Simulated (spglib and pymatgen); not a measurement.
## ScBRh3: a form to analyse

Space group Pm-3m (No. 221); a = 4.097 Å, b = 4.097 Å, c = 4.097 Å, α = 90.00°, β = 90.00°, γ = 90.00°

```tsv
atom	site	symmetry	x	y	z
Sc	1a	m-3m	0.0000	0.0000	0.0000
B	1b	m-3m	0.5000	0.5000	0.5000
Rh	3c	4/mm.m	0.0000	0.5000	0.5000
```

Q: Which reflections appear in the electron diffraction pattern down [1 -1 0]?

A: one of each Friedel pair, out to 0.98 1/Å (kinematic intensities, thin crystal, no double diffraction; above 0.5 % of the strongest):

| hkl | g (1/Å) | d (Å) | I (%) |
|---|---|---|---|
| 001 | 0.244 | 4.097 | 4.1 |
| 111 | 0.423 | 2.365 | 97 |
| 1 1 -1 | 0.423 | 2.365 | 97 |
| 002 | 0.488 | 2.048 | 100 |
| 220 | 0.690 | 1.448 | 50 |
| 221 | 0.732 | 1.366 | 1.1 |
| 2 2 -1 | 0.732 | 1.366 | 1.1 |
| 003 | 0.732 | 1.366 | 1.1 |
| 113 | 0.810 | 1.235 | 28 |
| 1 1 -3 | 0.810 | 1.235 | 28 |
| 222 | 0.846 | 1.183 | 30 |
| 2 2 -2 | 0.846 | 1.183 | 30 |
| 004 | 0.976 | 1.024 | 21 |

Coordinates from mp-569875 of the Materials Project (computed, not measured). By spglib and pymatgen, symprec 0.01 Å.
